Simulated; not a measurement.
An input:

Input:
```yaml
crystal:
  lattice:
    - [6.126992853, 1.5194415522, 0.0]
    - [-6.126992853, 1.5194415522, 0.0]
    - [-1.3860308757, 0.0, 5.6410913662]
  atoms:
    - { symbol: Ga, position: [0.3413012859, 0.6586987141, 0.6854389099] }
    - { symbol: Ga, position: [0.6586987141, 0.3413012859, 0.3145610901] }
    - { symbol: Ga, position: [0.9094244252, 0.0905755748, 0.20508998] }
    - { symbol: Ga, position: [0.0905755748, 0.9094244252, 0.79491002] }
    - { symbol: O, position: [0.503741461, 0.496258539, 0.7438383343] }
    - { symbol: O, position: [0.496258539, 0.503741461, 0.2561616657] }
    - { symbol: O, position: [0.8266772859, 0.1733227141, 0.4365148678] }
    - { symbol: O, position: [0.1733227141, 0.8266772859, 0.5634851322] }
    - { symbol: O, position: [0.1642640186, 0.8357359814, 0.1092081936] }
    - { symbol: O, position: [0.8357359814, 0.1642640186, 0.8907918064] }
kpoints:
  mp_grid: { grid: [9, 9, 5] }
hamiltonian:
  xc: r2scan
  pseudopotentials: { kind: paw }
scf:
  occupations: { method: gaussian, width: 0.01 }
relax:
  f_tol: 0.01
  max_steps: 60
  cell: { stress_tol: 0.03 }
output: { eigenvalues: true }
```

Q: How many symmetry operations and irreducible k-points will the run report?

A: 4 operations, 115 of 405 k-points.

Q: With a cutoff of 500 eV, how many plane waves at Γ?

A: 2667.

It took very roughly 90 core-seconds on shared server cores.

Space group C2/m. Symmetry was held in the r²SCAN relaxation.

Potentials: the later of the program's two PAW sets.

The program is a plane-wave DFT code.
